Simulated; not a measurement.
In HSE06 in a plane-wave PAW code, BaTiO3 in the trigonal phase (R3m; Ba on 3a, Ti on 3a, O on 9b) relaxes to a = 5.665 Å, c = 6.986 Å. Ba has 12 nearest neighbours from 2.76 Å (cuboctahedral).

It is gapped at this level: 4.12 eV (indirect). Gap from HSE06 with spin–orbit coupling: 4.10 eV (at the special points and the edges found without it).

The bulk modulus is 109 GPa. Bader charges are Ba +1.59, Ti +2.36, O -1.32 e.

This is a known low-temperature phase of the composition, computed here at zero pressure and temperature. The HSE06 relaxation kept the symmetry of its start; its stability against distortions is not shown here. The run is not spin-polarised. The hybrid was solved on a coarse mesh, the path and, where they were found, the r²SCAN edge points; its band edges are the extreme levels among these. Spin–orbit coupling is left out wherever it is not named.

Potentials: the earlier of the program's two PAW sets. The files were generated under PBE; for other functionals the program regenerates the frozen cores, and for LDA and PBEsol the local potential too.
